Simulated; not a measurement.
Ga2O3 (C2/m), relaxed with PBE (plane waves, PAW): a = 12.455 Å, b = 3.083 Å, c = 5.877 Å, α = γ = 90.00°, β = 103.70°.

| Item | Value |
|---|---|
| gap (eV) | 2.01 |
| ΔH_f (eV/atom) | -1.81 |
| B₀ by P(V) fit (GPa) | 153 |
| electron conductivity mass (mₑ) | 0.22 |

Task: The same phase is relaxed and computed with r²SCAN in the same code. What are the cell and these values now?

Result: a = 12.254 Å, b = 3.039 Å, c = 5.808 Å, α = 90.00°, β = 103.81°, γ = 90.00°.

- gap (eV) = 3.03
- ΔH_f (eV/atom) = -2.06
- B₀ by P(V) fit (GPa) = 178
- electron conductivity mass (mₑ) = 0.26

All cells were relaxed under the symmetry of their starts (and spin orders); stability against distortions was not tested throughout. Scalar-relativistic: spin–orbit coupling is off unless named, which matters more the heavier the elements.

Potentials: the earlier of the program's two PAW sets. The files were generated under PBE; for other functionals the program regenerates the frozen cores, and for LDA and PBEsol the local potential too.

The program is a plane-wave DFT code.

Formation energies count from the lowest solids of the elements computed at the same level, not from gases.
